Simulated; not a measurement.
A relaxation computed with an electronic-structure code, from input to last step.

```yaml
crystal:
  lattice:
    - [3.1085284888, 0.0, 0.0]
    - [0.0, 3.1085284888, 0.0]
    - [0.0, 0.0, 3.4993408066]
  atoms:
    - { symbol: Cd, position: [0.0, 0.0, 0.0] }
    - { symbol: Pd, position: [0.5, 0.5, 0.5] }
basis:
  ecutwfc: 420
kpoints:
  mp_grid: { grid: [14, 14, 12] }
hamiltonian:
  xc: pbe
scf:
  occupations: { method: gaussian, width: 0.1 }
output:
  forces: true
  stress: true
  eigenvalues: true
relax:
  adjacent_minimum: "off"
  f_tol: 0.008
  max_steps: 40
  cell: { stress_tol: 0.015, fix: [c, angles] }
```

```bash
dft run input.yaml --threads 1 --pin off --max-ram 1331MiB --backend cpu --events-out ev --progress --plain --runs-dir out
```

These are results of an electronic-structure code, DFT PBE, scalar-relativistic, plane waves, PAW, not measurements.

Of 5 frames 5 are shown, positions in Å and forces in eV/Å; the SCF threshold varies from step to step. Steps run on the plane waves of an earlier cell, with a Pulay correction in the pressure. The basis is chosen afresh for the last frame, the zero of the energies, and at times for earlier ones too; energy and pressure step there, also at an unchanged geometry.

```xyz
2
Lattice="3.1085 0.0000 0.0000 0.0000 3.1085 0.0000 0.0000 0.0000 3.4993" Properties=species:S:1:pos:R:3:forces:R:3 pbc="T T T" step=1 free_energy_over_end_meV_per_atom=5.96 pressure_GPa=4.16
Cd    0.0000    0.0000    0.0000    0.0000    0.0000    0.0000
Pd    1.5543    1.5543    1.7497    0.0000    0.0000    0.0000
2
Lattice="3.1924 0.0000 0.0000 0.0000 3.1924 0.0000 0.0000 0.0000 3.4993" Properties=species:S:1:pos:R:3:forces:R:3 pbc="T T T" step=2 free_energy_over_end_meV_per_atom=3.21 pressure_GPa=-1.98
Cd    0.0000    0.0000    0.0000    0.0000    0.0000    0.0000
Pd    1.5962    1.5962    1.7497    0.0000    0.0000    0.0000
2
Lattice="3.1603 0.0000 0.0000 0.0000 3.1603 0.0000 0.0000 0.0000 3.4993" Properties=species:S:1:pos:R:3:forces:R:3 pbc="T T T" step=3 free_energy_over_end_meV_per_atom=0.25 pressure_GPa=0.16
Cd    0.0000    0.0000    0.0000    0.0000    0.0000    0.0000
Pd    1.5802    1.5802    1.7497    0.0000    0.0000    0.0000
2
Lattice="3.1570 0.0000 0.0000 0.0000 3.1570 0.0000 0.0000 0.0000 3.4993" Properties=species:S:1:pos:R:3:forces:R:3 pbc="T T T" step=4 free_energy_over_end_meV_per_atom=0.21 pressure_GPa=0.39
Cd    0.0000    0.0000    0.0000    0.0000    0.0000    0.0000
Pd    1.5785    1.5785    1.7497    0.0000    0.0000    0.0000
2
Lattice="3.1570 0.0000 0.0000 0.0000 3.1570 0.0000 0.0000 0.0000 3.4993" Properties=species:S:1:pos:R:3:forces:R:3 pbc="T T T" step=5 free_energy_over_end_meV_per_atom=0.00 pressure_GPa=0.38
Cd    0.0000    0.0000    0.0000    0.0000    0.0000    0.0000
Pd    1.5785    1.5785    1.7497    0.0000    0.0000    0.0000
```

The PBE cell relaxation behind this (2 atoms in its input) took 38 s of wall time on one thread (processor not recorded). The program was a development build.
